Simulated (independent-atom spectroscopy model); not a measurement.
## X-ray reflectivity of CuO / Al₂O₃ / Si

Model calculation of the specular X-ray reflectivity by Parratt recursion with Névot-Croce roughness and Henke factors; no beam divergence or background; θ is the grazing angle of incidence, not 2θ. Photon energy 17479.3 eV; layers from the top.

```tsv
layer	density (g/cm³)	thickness (nm)	roughness of its top (nm)
CuO	6.19	6.05	0.73
Al₂O₃	3.36	3.59	0.45
Si	2.33	substrate	0.22
```

(θ (°), log₁₀ R): (0.100, -0.03), (0.150, -0.40), (0.200, -0.94), (0.250, -1.61), (0.300, -2.26), (0.350, -2.90), (0.400, -3.66), (0.450, -3.38), (0.500, -3.19), (0.550, -3.34), (0.600, -3.83), (0.650, -4.96), (0.700, -5.19), (0.750, -4.74), (0.800, -4.93), (0.850, -5.31), (0.900, -5.41), (0.950, -5.49), (1.000, -5.78), (1.050, -5.89), (1.100, -5.74), (1.150, -5.74), (1.200, -5.95), (1.250, -6.33), (1.300, -6.78), (1.350, -7.18), (1.400, -7.59), (1.450, -7.61), (1.500, -7.27), (1.550, -7.09), (1.600, -7.06), (1.650, -7.11), (1.700, -7.20), (1.750, -7.33), (1.800, -7.50), (1.850, -7.69), (1.900, -7.87), (1.950, -8.00), (2.000, -8.06), (2.050, -8.09), (2.100, -8.12), (2.150, -8.16), (2.200, -8.22), (2.250, -8.30), (2.300, -8.40), (2.350, -8.50), (2.400, -8.61), (2.450, -8.71), (2.500, -8.80), (2.550, -8.88)

The reflectivity stays below one half from 0.15° on. Away from its ends the grid shows 4 minima deeper than 0.02 in log₁₀ R, and log₁₀ R is -8.9 at 2.55°.
